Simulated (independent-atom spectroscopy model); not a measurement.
## X-ray reflectivity of ZnSe / Ga₂O₃ / Rh / CoSi₂ / Si

Model calculation of the specular X-ray reflectivity by Parratt recursion with Névot-Croce roughness and Henke factors; no beam divergence or background; θ is the grazing angle of incidence, not 2θ. Photon energy 17479.3 eV; layers from the top.

| layer | density (g/cm³) | thickness (nm) | roughness of its top (nm) |
| --- | --- | --- | --- |
| ZnSe | 5.19 | 45.6 | 0.29 |
| Ga₂O₃ | 5.47 | 20.5 | 0.38 |
| Rh | 12.37 | 1.93 | 0.64 |
| CoSi₂ | 4.5 | 3.58 | 0.64 |
| Si | 2.33 | substrate | 0.13 |

(θ (°), log₁₀ R): (0.060, -0.02), (0.070, -0.03), (0.080, -0.03), (0.090, -0.04), (0.100, -0.05), (0.110, -0.06), (0.120, -0.08), (0.130, -0.11), (0.140, -0.20), (0.150, -0.47), (0.160, -0.78), (0.170, -1.44), (0.180, -0.97), (0.190, -1.22), (0.200, -1.17), (0.210, -1.53), (0.220, -1.28), (0.230, -2.17), (0.240, -1.32), (0.250, -3.06), (0.260, -1.50), (0.270, -1.80), (0.280, -2.31), (0.290, -1.69), (0.300, -2.89), (0.310, -2.02), (0.320, -2.01), (0.330, -3.65), (0.340, -2.02), (0.350, -2.30), (0.360, -3.12), (0.370, -2.17), (0.380, -2.68), (0.390, -2.90), (0.400, -2.30), (0.410, -3.08), (0.420, -2.71), (0.430, -2.35), (0.440, -3.26), (0.450, -2.69), (0.460, -2.48), (0.470, -3.62), (0.480, -2.69), (0.490, -2.64), (0.500, -3.72), (0.510, -2.66), (0.520, -2.74), (0.530, -3.59), (0.540, -2.72), (0.550, -2.92)

The reflectivity stays below one half from 0.15° on. Away from its ends the grid shows 15 minima deeper than 0.02 in log₁₀ R, and log₁₀ R is -2.9 at 0.55°. Above the critical angle this step would barely resolve the fastest fringes.
